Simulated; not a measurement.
Is this Zn2SnO3 stable against decomposition?

Method: DFT PBE, scalar-relativistic, plane waves, PAW. All cells share a 420 eV cutoff and Γ-centred k meshes spaced about 0.3 Å⁻¹ or finer (0.25 for metals, 2π included). No spin polarisation.

Formation energies are uncorrected and refer to the elements' standard structures at the same level (O₂ as a molecule). The references include grey tin.

Temperature and zero-point effects are left out. Weakly bound directions are ill-defined at this level, which has no dispersion term (SnO P4/nmm).

The competitors are the elements and 13 reference phases of this chemical system (from databases or known types, among them Sn2O, Sn3O, Sn3O4, SnO, SnO2, Zn2Sn, Zn2SnO4, Zn3Sn), relaxed at the same level; other known phases may be missing.

The candidate was reached from: a relaxed cell, shaken at random and relaxed again.

```
CELL_PARAMETERS angstrom
3.03745 -5.15940 0.00000
3.03745 5.15940 0.00000
-0.20659 0.00000 5.55960
ATOMIC_POSITIONS crystal
Zn 0.51437 0.15995 0.99187
Zn 0.15995 0.51437 0.99187
Zn 0.83393 0.49407 0.49765
Zn 0.49407 0.83393 0.49765
Sn 0.18473 0.18473 0.54488
Sn 0.83008 0.83008 0.03325
O 0.55284 0.17115 0.62773
O 0.17115 0.55284 0.62773
O 0.77840 0.77840 0.64300
O 0.82995 0.44761 0.13489
O 0.44761 0.82995 0.13489
O 0.20313 0.20313 0.92888
```

Q: Is it stable, and against what?

A: Not stable. Its formation energy is -1.259 eV/atom. The lowest competing mixture at this composition is this:

```
phase       space group             source  share of atoms  ΔE_f (eV/atom)
  SnO  P4/nmm (No. 129)                COD          0.3333          -1.261
  ZnO  P6_3mc (No. 186)  Materials Project          0.6667          -1.424
```

The mixture lies at -1.370 eV/atom, and the candidate lies 111 meV/atom above it (110 meV/atom from unrounded values). The candidate matches no cell in the subsets of the Crystallography Open Database and the Materials Project at hand. It is metastable at best. Phonons aren't part of this comparison.
